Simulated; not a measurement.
B6As:
```xyz
14
Lattice="3.0614 1.7675 3.9479 -3.0614 1.7675 3.9479 0.0000 -3.5350 3.9479" Properties=species:S:1:pos:R:3 pbc="T T T"
B      0.0000    -1.0923     1.4055
B      0.0000     1.0923    10.4382
B      0.9459     0.5461     1.4055
B     -0.9459    -0.5461    10.4382
B     -0.9459     0.5461     1.4055
B      0.9459    -0.5461    10.4382
B      1.6813    -0.9707     7.5649
B     -1.6813     0.9707     4.2788
B      0.0000     1.9414     7.5649
B      0.0000    -1.9414     4.2788
B     -1.6813    -0.9707     7.5649
B      1.6813     0.9707     4.2788
As     0.0000     0.0000     7.1156
As     0.0000     0.0000     4.7280
```

Relaxed with PBEsol. Special points in fractions of this cell's reciprocal vectors: Γ (0.000, 0.000, 0.000); T (0.500, 0.500, 0.500); H2 (0.700, 0.300, 0.500); H0 (0.500, -0.300, 0.300); L (0.500, 0.000, 0.000); S0 (0.400, -0.400, 0.000); S2 (0.600, 0.000, 0.400); F (0.500, 0.000, 0.500).

List the band energies nearest the valence-band maximum at these points for plane-wave PAW PBEsol.

In eV from the valence-band maximum; about four levels below and three above (degenerate sets whole), none deeper than 8.9 eV; points with the same levels are listed once.

```
k                           below           above
--  -----------------------------  --------------
Γ         -0.22 -0.22 -0.01 -0.01  4.45 4.71 4.71
T   -0.82 -0.82 -0.80 -0.80 -0.06  2.67 3.73 3.76
H2        -1.25 -1.21 -1.17 -0.77  3.77 3.97 4.47
L         -1.39 -1.29 -1.06 -0.04  2.62 4.18 4.56
S0        -1.37 -1.25 -0.90 -0.21  3.44 3.93 4.77
F         -1.55 -0.96 -0.72 -0.24  3.38 4.43 4.73
```

Space group R-3m. The first step of the workflow began from a Materials Project structure, measured or hypothetical; the Crystallography Open Database copy checked does not list it. Its standing as an ambient phase is unchecked. The cell was relaxed with PBEsol under the symmetry of its start; phonons on a q-mesh show no instability. Scalar-relativistic: spin–orbit coupling is off unless named, which matters more the heavier the elements.

Potentials: the later of the program's two PAW sets.
